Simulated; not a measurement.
A starting guess for TaAlB:

```
CELL_PARAMETERS angstrom
      1.61430    -7.03470     0.00000
      1.61430     7.03470     0.00000
      0.00000     0.00000     3.11870
ATOMIC_POSITIONS crystal
  Al 0.69871 0.30129 0.25000
  Al 0.30129 0.69871 0.75000
  B  0.46636 0.53364 0.75000
  B  0.53364 0.46636 0.25000
  Ta 0.08953 0.91047 0.75000
  Ta 0.91047 0.08953 0.25000
```

What pressure and largest force component does r²SCAN in a plane-wave PAW code find here?

12.5 GPa and 0.77 eV/Å.

Cell and atoms are relaxed under the start's symmetry. What changes?

The volume grows by 5.4 % and the energy changes by -35 meV/atom; space group Cmcm. Structure at the end of this first relaxation, on a coarse k-mesh:
```
CELL_PARAMETERS angstrom
      1.65333    -7.28116     0.00000
      1.65333     7.28116     0.00000
      0.00000     0.00000     3.10141
ATOMIC_POSITIONS crystal
  Al 0.70105 0.29895 0.25000
  Al 0.29895 0.70105 0.75000
  B  0.46890 0.53110 0.75000
  B  0.53110 0.46890 0.25000
  Ta 0.08890 0.91110 0.75000
  Ta 0.91110 0.08890 0.25000
```

The start of the workflow was typed in or built on a structure type; neither database checked (COD, Materials Project) lists it. Whether it is the stable phase at ambient conditions was not checked. The r²SCAN relaxation kept the symmetry of its start; whether a distortion lowers the energy is not shown. No spin polarisation was allowed. Spin–orbit coupling is left out wherever it is not named.

Potentials: the earlier of the program's two PAW sets. The files were generated under PBE; for other functionals the program regenerates the frozen cores, and for LDA and PBEsol the local potential too.
